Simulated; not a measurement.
N started in the widest void in wurtzite AlN, 97 atoms, charge 0

The calculation used an electronic-structure code, DFT, PBEsol, PAW, plane waves.

Command:

```sh
dft run in.yaml --threads 4 --pin off --max-ram 42750MiB --runs-dir r --events-out ev --progress --plain --backend cuda --devices 0, --max-vram 37GiB
```

The input less its lattice and atoms (starting moments on atoms near the defect: 1 μB in all):

```yaml
crystal:
  symmetry: { detect: false }
kpoints:
  mp_grid: { grid: [1, 1, 1], shift: [0.25, 0.25, 0.25] }
hamiltonian:
  xc: pbesol
magnetization:
  spin_polarized: true
scf:
  occupations: { method: fermi_dirac, width: 0.01 }
relax:
  f_tol: 0.03
  max_steps: 80
  escape_saddle: false
  adjacent_minimum: "off"
output:
  forces: true
  eigenvalues: true
  populations: true
  write_density: true
  write_potential: true
  elf: true
  volumetric_format: npy
```

Start:

```xyz
97
Lattice="9.3414 0.0000 0.0000 0.0000 10.7866 0.0000 0.0000 0.0000 9.9671" Properties=species:S:1:pos:R:3 pbc="T T T"
Al    1.5462    0.8955    2.4368
Al    1.5959    0.9183    7.4732
Al    9.3272    3.5881    2.4610
Al    9.3391    3.5963    7.4696
Al    4.6768    0.9120    2.4789
Al    4.6612    0.8942    7.4879
Al    3.1106    3.5872    2.5069
Al    3.0947    3.5861    7.4749
Al    1.5396    6.2717    2.4367
Al    1.5658    6.3069    7.4742
Al    9.3318    8.9729    2.4629
Al    9.3404    8.9777    7.4572
Al    7.7468    0.9044    2.4861
Al    7.7813    0.9146    7.4781
Al    6.2154    3.5767    2.4731
Al    6.2295    3.5949    7.4569
Al    4.6800    6.3051    2.4666
Al    4.6429    6.3292    7.4816
Al    3.1498    8.9769    2.4688
Al    3.1355    8.9787    7.4793
Al    7.7710    6.2865    2.4789
Al    7.8040    6.2700    7.4537
Al    6.2459    8.9921    2.4985
Al    6.2093    9.0011    7.4398
Al    0.0065    1.7612    4.9818
Al    9.3245    1.7955    9.9353
Al    3.1256    1.7771    4.9769
Al    3.1121    1.8021    9.9430
Al    1.5468    4.5054    4.9697
Al    1.5603    4.4926    9.9661
Al    0.0170    7.2045    4.9804
Al    9.3264    7.1952    9.9471
Al    6.2551    1.8097    4.9585
Al    6.2370    1.7942    0.0020
Al    4.6522    4.4736    4.9958
Al    4.6752    4.5080    9.9584
Al    3.1293    7.2276    4.9814
Al    3.1160    7.2174    9.9670
Al    1.5645    9.8582    4.9548
Al    1.5690    9.8813    9.9658
Al    7.7788    4.4875    4.9602
Al    7.7590    4.5042    9.9432
Al    6.2147    7.1749    4.9625
Al    6.1953    7.1814    9.9669
Al    4.6393    9.8629    4.9742
Al    4.7001    9.8720    9.9188
Al    7.8040    9.9148    4.9871
Al    7.7794    9.8684    9.9670
N     0.0330    1.7920    1.9145
N     0.0090    1.8086    6.8584
N     3.0986    1.8110    1.8772
N     3.1470    1.8135    6.8524
N     1.5407    4.4898    1.8968
N     1.5395    4.4854    6.8553
N     0.0226    7.1986    1.8862
N     9.3400    7.1562    6.9036
N     6.2108    1.7861    1.8829
N     6.2491    1.8171    6.8747
N     4.6910    4.5219    1.8923
N     4.6867    4.5306    6.8451
N     3.1232    7.2134    1.9282
N     3.1557    7.2210    6.9109
N     1.6143    9.8483    1.8828
N     1.5357    9.8950    6.8773
N     7.7672    4.4993    1.8903
N     7.7563    4.4959    6.8466
N     6.2331    7.1410    1.8582
N     6.2534    7.1582    6.8927
N     4.6776    9.8865    1.8853
N     4.6775    9.9082    6.8795
N     7.8080    9.9070    1.8971
N     7.7911    9.9156    6.8778
N     1.5695    0.8548    4.3721
N     1.5682    0.8709    9.3609
N     9.3324    3.5929    4.3530
N     0.0068    3.5857    9.3505
N     4.6641    0.9074    4.3706
N     4.6511    0.9021    9.3767
N     3.0966    3.5983    4.3830
N     3.0922    3.5703    9.3607
N     1.5746    6.2745    4.3899
N     1.5486    6.2923    9.3321
N     0.0058    8.9790    4.3648
N     0.0211    8.9779    9.3687
N     7.8041    0.8907    4.3801
N     7.7480    0.8679    9.3596
N     6.2032    3.5769    4.4025
N     6.2535    3.6252    9.3321
N     4.6592    6.2754    4.3810
N     4.6753    6.2958    9.3743
N     3.1272    8.9563    4.3813
N     3.1108    9.0175    9.3964
N     7.7797    6.2875    4.3645
N     7.7910    6.3121    9.3730
N     6.2503    8.9776    4.3491
N     6.2864    8.9701    9.3253
N     6.2530    5.3736    5.9341
```

Steps:

| step | energy less the first (eV) | largest force component (eV/Å) |
| --- | --- | --- |
| start | 0.000 | 2.878 |
| 1 | -1.592 | 1.367 |
| 2 | -2.117 | 0.172 |
| 3 | -2.124 | 0.017 |
| 4 | -2.124 | 0.017 |

End:

```xyz
97
Lattice="9.3414 0.0000 0.0000 0.0000 10.7866 0.0000 0.0000 0.0000 9.9671" Properties=species:S:1:pos:R:3 pbc="T T T"
Al    1.5593    0.8964    2.4851
Al    1.5594    0.8728    7.4673
Al    9.3404    3.5948    2.4817
Al    0.0567    3.5546    7.4925
Al    4.6734    0.8942    2.4835
Al    4.6651    0.9078    7.4627
Al    3.1196    3.5949    2.4819
Al    3.0618    3.5545    7.4928
Al    1.5593    6.2950    2.4801
Al    1.5594    6.2850    7.4560
Al    0.0057    8.9873    2.4785
Al    9.3408    8.9863    7.4597
Al    7.7868    0.8943    2.4833
Al    7.7951    0.9079    7.4624
Al    6.2300    3.5820    2.4356
Al    6.2301    3.5862    7.4790
Al    4.6652    6.2959    2.4331
Al    4.6678    6.2943    7.4763
Al    3.1133    8.9872    2.4787
Al    3.1194    8.9861    7.4600
Al    7.7951    6.2959    2.4327
Al    7.7921    6.2943    7.4763
Al    6.2302    8.9843    2.4764
Al    6.2301    9.0664    7.4899
Al    0.0016    1.7974    4.9695
Al    0.0066    1.7874    0.0011
Al    3.1173    1.7972    4.9698
Al    3.1123    1.7873    0.0012
Al    1.5593    4.4917    4.9662
Al    1.5595    4.4963    0.0071
Al    0.0194    7.2025    4.9642
Al    0.0095    7.1929    9.9449
Al    6.2301    1.7691    4.9662
Al    6.2301    1.7864    9.9496
Al    4.6848    4.4984    4.9568
Al    4.6664    4.4874    9.9416
Al    3.1001    7.2024    4.9645
Al    3.1096    7.1928    9.9453
Al    1.5597    9.8953    4.9706
Al    1.5597    9.8814    9.9560
Al    7.7756    4.4986    4.9566
Al    7.7938    4.4874    9.9412
Al    6.2305    7.1782    4.9559
Al    6.2302    7.2010    9.9380
Al    4.6718    9.8795    4.9688
Al    4.6665    9.8922    9.9635
Al    7.7891    9.8795    4.9685
Al    7.7942    9.8922    9.9635
N     0.0024    1.7939    1.8993
N     0.0169    1.7817    6.8745
N     3.1163    1.7939    1.8996
N     3.1021    1.7817    6.8747
N     1.5593    4.4959    1.9033
N     1.5594    4.4885    6.8713
N     0.0150    7.1977    1.8713
N     0.0005    7.1878    6.8688
N     6.2301    1.7775    1.8757
N     6.2301    1.7976    6.8725
N     4.6697    4.4900    1.8733
N     4.5993    4.4469    6.9539
N     3.1038    7.1975    1.8718
N     3.1182    7.1878    6.8690
N     1.5596    9.8887    1.8901
N     1.5595    9.8732    6.8725
N     7.7904    4.4899    1.8728
N     7.8608    4.4471    6.9545
N     6.2301    7.1943    1.8699
N     6.2302    7.2834    6.9545
N     4.6700    9.8848    1.8953
N     4.6650    9.9034    6.8726
N     7.7905    9.8848    1.8952
N     7.7953    9.9033    6.8723
N     1.5593    0.9026    4.3847
N     1.5593    0.8898    9.3699
N     9.3402    3.5945    4.3845
N     0.0184    3.5819    9.3853
N     4.6680    0.8863    4.3850
N     4.6677    0.8991    9.3642
N     3.1197    3.5943    4.3846
N     3.1004    3.5815    9.3855
N     1.5599    6.2909    4.3829
N     1.5593    6.2848    9.3564
N     0.0102    8.9959    4.3813
N     0.0019    8.9889    9.3608
N     7.7921    0.8864    4.3849
N     7.7924    0.8992    9.3640
N     6.2303    3.5184    4.3141
N     6.2300    3.5876    9.3748
N     4.6120    6.3271    4.3117
N     4.6699    6.2920    9.3725
N     3.1091    8.9957    4.3817
N     3.1171    8.9890    9.3610
N     7.8490    6.3272    4.3111
N     7.7903    6.2921    9.3724
N     6.2303    8.9836    4.3817
N     6.2302    9.0114    9.3821
N     6.2304    5.3955    5.8125
```

Self-consistency was reached.

Time: 33 s of wall time on one NVIDIA H100 with 4 processor threads, on a host shared with other runs; peak host memory 1.5 GiB.

Q: How much energy did the relaxation gain, and which atom moved most?

A: 2.12 eV in 4 steps, from a start with small random displacements (neighbours that lie too close to an added atom are first pushed off); atom 60 (N) moved 0.16 Å, the median atom 0.03 Å (drift of the whole cell removed).

The moment started at 1 μB and ended at 3.0 μB; no other spin state is shown. The one k point has no symmetry partners, which can distort the end along one axis.
